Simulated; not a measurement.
According to the unnamed program at the r²SCAN level (PAW), Fe3Si in the cubic phase (Fm-3m; Fe on 8c, Fe on 4b, Si on 4a) relaxes to a = 5.620 Å. Against the elements it lies at -19 kJ/mol of atoms, with no fitted shifts.

Electronic character: metallic (no gap). The magnetic state found is ferromagnetic. The net moment is 1.63 μB per atom.

Bader charges are Fe -0.05 to +0.23, Si -0.14 e.

The workflow started from a Materials Project entry (that database holds measured and hypothetical structures alike); the Crystallography Open Database files this formula in space group No. 225, but the cells were not matched. Its standing as an ambient phase is unchecked. The cell was relaxed with r²SCAN under the symmetry of its start; whether a distortion lowers the energy is not shown. The final state is ferromagnetic, the only order run, not a proven ground state. Other orbital occupations within this spin state were not tried. For itinerant 3d metals, meta-GGAs of the SCAN family and hybrids are commonly reported to give too large moments. The references are the lowest solids computed at this level, not always the standard phases.

Potentials: the later of the program's two PAW sets.
